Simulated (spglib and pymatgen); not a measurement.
```cif
data_P4Ru4
_chemical_formula_sum 'P4 Ru4'
_space_group_name_H-M_alt 'Pnma'
_space_group_IT_number 62
_space_group_name_Hall '-P 2ac 2n'
_cell_length_a 5.53339
_cell_length_b 3.18493
_cell_length_c 6.13126
_cell_angle_alpha 90.000
_cell_angle_beta 90.000
_cell_angle_gamma 90.000
loop_
_atom_site_label
_atom_site_type_symbol
_atom_site_symmetry_multiplicity
_atom_site_Wyckoff_symbol
_atom_site_fract_x
_atom_site_fract_y
_atom_site_fract_z
_atom_site_occupancy
P1 P 4 c 0.18971 0.25000 0.43414 1
Ru1 Ru 4 c 0.01394 0.75000 0.20712 1
```

Q: What layers does a cut along (010) meet, and what is the surface unit cell?

A: Surface mesh 5.533 Å × 6.131 Å, angle 90.0°, area 33.93 Å². The stacking repeats (up to a lateral shift) every 3.185 Å. Layers (atoms within 0.1 Å grouped), per mesh:

```tsv
layer	height (Å)	atoms	gap to next (Å)
1	0.00	P2 Ru2	1.59
2	1.59	P2 Ru2	1.59
```

Coordinates from mp-12636 of the Materials Project (computed, not measured). Worked out with spglib and pymatgen to 0.01 Å.
